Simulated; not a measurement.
This cell of Co (hcp, Mg type) is off equilibrium:

```xyz
2
Lattice="2.3342 0.0000 0.0000 -1.1671 2.0215 0.0000 0.0000 0.0000 4.2222" Properties=species:S:1:pos:R:3 pbc="T T T"
Co     1.1671     0.6738     1.0556
Co     0.0000     1.3476     3.1667
```

Computed with PBEsol (plane waves to 420 eV, PAW, scalar-relativistic). k mesh 22×22×12 (Γ-centred), Fermi-Dirac smearing 0.05 eV. Energies are smeared free energies. Compression counts positive. With partly filled bands, the response to shear is sensitive to the k mesh, so small differences along c/a are uncertain. Co was relaxed with its symmetry unable to fall. Relaxed Co ends ferromagnetic. The relaxation of Co began in P-3m1 and ended in this group. The magnetic order is the one the run started from; other orders were not tried.

What is the stress tensor (GPa)?


```
   29.9      0.0      0.0
    0.0     29.9      0.0
    0.0      0.0    -13.9
```
The pressure, a third of the trace, is 15.3 GPa.

It is the relaxed cell deformed to V/V₀ = 0.960, (c/a)/(c/a)₀ = 1.120, c along z, fractional positions held. What is its energy relative to the relaxed cell?

117 meV/atom.

(Under strain, the slope of the energy per volume gives the stress and its curvature an elastic modulus.)
